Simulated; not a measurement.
Relaxed CrCuO2 (delafossite type, space group R-3m):

```xyz
4
Lattice="1.4821 0.8557 5.6402 -1.4821 0.8557 5.6402 0.0000 -1.7114 5.6402" Properties=species:S:1:pos:R:3 pbc="T T T"
Cu     0.0000     0.0000     0.0000
Cr     0.0000     0.0000     8.4603
O      0.0000     0.0000     1.8295
O      0.0000     0.0000    15.0912
```

Scan: atom 3 (O, nearest neighbour Cu at 1.829 Å; its periodic images, 3.0 Å or more away, move with it) is displaced along Cartesian [111], direction (0.577, 0.577, 0.577) in Cartesian axes, by s. The other atoms stay.

Level of theory: PBEsol (plane waves to 420 eV, PAW, scalar-relativistic). k mesh 10×10×10 (Γ-centred), Fermi-Dirac smearing 0.05 eV. Energies are smeared free energies. CrCuO2 is run spin-polarised and with no Hubbard U. CrCuO2 was relaxed with its symmetry unable to fall. Relaxed CrCuO2 ends ferromagnetic. The PAW data are the program's earlier set. Other magnetic orders were not checked, so this need not be the ground state. ΔE is measured from the undisplaced structure.

```tsv
s (Å)	ΔE (meV/cell)
-0.370	853
-0.296	withheld
-0.222	335
-0.148	155
-0.074	40
0.000	0
0.074	43
0.148	178
0.222	414
0.296	759
0.370	1219
```

Q: Fit a polynomial form (powers 2, 3, 4) to the given rows and predict ΔE at s = -0.296.

A: Least squares on the 10 given rows: ΔE = (7619)·s² + (3615)·s³ + (-373.8)·s⁴, in meV/cell with s in Å; root-mean-square residual 0.3 meV/cell. At -0.296 the fit gives 571 meV/cell; the calculation gives 571 meV/cell, the same to the digits shown. The quadratic term alone would give 668 meV/cell.

(For displaced atoms, the force is minus the slope of the energy, and its curvature is a force constant, which sets phonon frequencies.)
